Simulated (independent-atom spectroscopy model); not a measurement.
Simulated without chemical shifts from Dirac-Slater cross sections, dipole angular factors and TPP-2M paths; analyser transmission is flat. The TPP-2M gap parameter is set to 0, which shortens the paths if the solid is an insulator. Listed are full shells bound by more than 14 eV, with kinetic energy above 150 eV and area above 1 % of the strongest (a doublet is listed only if both partners pass the cuts on binding and kinetic energy, and then whole if its stronger partner passes 1 %); Auger lines and the 2s levels of N, O and F are left out, and shallow levels are bands in real solids. Conditions: photon energy 1486.7 eV, 60° between source and analyser; density 6.951 g/cm³.

Problem. Every element of the compound shows at least one peak. Which elements are present, and in what ratio?

```
binding energy (eV)  relative intensity
               14.8                 2.8
               17.0                 1.4
               18.3                 2.5
               23.8                12.1
               26.9                 8.5
               30.3                 1.5
               31.4                36.6
               33.6                28.8
               34.8                 2.0
               36.8                 5.6
               45.3                 2.5
               75.6                 2.6
               89.9                22.9
               92.6                15.9
               92.6                 9.5
              119.0                 3.6
              157.0                86.5
              159.3                 3.7
              162.3                67.7
              178.6                17.6
              192.0                 8.5
              243.5                58.5
              253.5                 7.1
              255.9                40.0
              294.6                15.3
              297.3                 7.9
              378.6                13.4
              423.6                28.4
              440.1                71.2
              464.0                47.1
              490.4                11.0
              532.0                90.4
              594.1                 9.0
              678.8                28.9
              780.5               100.0
              795.7                68.0
              805.2                 8.2
              939.0                 6.9
             1063.0                33.5
             1137.0                13.6
             1293.0                 7.2
```

In this model the signal per atom, relative to the largest, is 1.00 for the peak at 780.5, 0.153 for the peak at 294.6, 0.865 for the peak at 157.0, 0.585 for the peak at 243.5, 0.151 for the peak at 532.0.

Solution. KBaBiWO₆. Assignments: 14.8 Ba 5p3/2, 17.0 Ba 5p1/2, 18.3 K 3p, 23.8 Bi 5d5/2, 26.9 Bi 5d3/2, 30.3 Ba 5s, 31.4 W 4f7/2, 33.6 W 4f5/2, 34.8 K 3s, 36.8 W 5p3/2, 45.3 W 5p1/2, 75.6 W 5s, 89.9 Ba 4d5/2, 92.6 Ba 4d3/2, 92.6 Bi 5p3/2, 119.0 Bi 5p1/2, 157.0 Bi 4f7/2, 159.3 Bi 5s, 162.3 Bi 4f5/2, 178.6 Ba 4p3/2, 192.0 Ba 4p1/2, 243.5 W 4d5/2, 253.5 Ba 4s, 255.9 W 4d3/2, 294.6 K 2p3/2, 297.3 K 2p1/2, 378.6 K 2s, 423.6 W 4p3/2, 440.1 Bi 4d5/2, 464.0 Bi 4d3/2, 490.4 W 4p1/2, 532.0 O 1s, 594.1 W 4s, 678.8 Bi 4p3/2, 780.5 Ba 3d5/2, 795.7 Ba 3d3/2, 805.2 Bi 4p1/2, 939.0 Bi 4s, 1063.0 Ba 3p3/2, 1137.0 Ba 3p1/2, 1293.0 Ba 3s. Intensity over signal per atom gives Ba 100.0/1.00 ≈ 100, K 15.3/0.153 ≈ 100, Bi 86.5/0.865 ≈ 100, W 58.5/0.585 ≈ 100, O 90.4/0.151 ≈ 600, in the ratio 1 : 1 : 1 : 1 : 6.
